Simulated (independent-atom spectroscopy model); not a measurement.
## X-ray reflectivity of Nb₂O₅ / SiO₂

Calculated: specular X-ray reflectivity by Parratt recursion with Névot-Croce roughness and Henke factors; no beam divergence or background; θ is the grazing angle of incidence, not 2θ. Photon energy 10000 eV; layers from the top.

```tsv
layer	density (g/cm³)	thickness (nm)	roughness of its top (nm)
Nb₂O₅	4.04	4.22	0.35
SiO₂	2.2	substrate	0.43
```

(θ (°), log₁₀ R): (0.100, -0.01), (0.150, -0.03), (0.200, -0.65), (0.250, -1.06), (0.300, -1.35), (0.350, -1.59), (0.400, -1.81), (0.450, -2.02), (0.500, -2.24), (0.550, -2.46), (0.600, -2.70), (0.650, -2.95), (0.700, -3.22), (0.750, -3.50), (0.800, -3.78), (0.850, -4.00), (0.900, -4.12), (0.950, -4.12), (1.000, -4.09), (1.050, -4.06), (1.100, -4.05), (1.150, -4.07), (1.200, -4.11), (1.250, -4.18), (1.300, -4.27), (1.350, -4.38), (1.400, -4.51), (1.450, -4.66), (1.500, -4.83), (1.550, -5.02), (1.600, -5.22), (1.650, -5.39), (1.700, -5.51), (1.750, -5.55), (1.800, -5.54), (1.850, -5.51), (1.900, -5.49), (1.950, -5.49), (2.000, -5.51), (2.050, -5.55), (2.100, -5.61), (2.150, -5.70), (2.200, -5.80), (2.250, -5.92), (2.300, -6.05), (2.350, -6.20), (2.400, -6.36), (2.450, -6.50), (2.500, -6.63), (2.550, -6.71), (2.600, -6.75), (2.650, -6.77), (2.700, -6.78), (2.750, -6.79), (2.800, -6.82), (2.850, -6.86), (2.900, -6.91), (2.950, -6.98), (3.000, -7.07), (3.050, -7.17)

The reflectivity stays below one half from 0.2° on. Away from its ends the grid shows 2 minima deeper than 0.02 in log₁₀ R, and log₁₀ R is -7.2 at 3.05°.
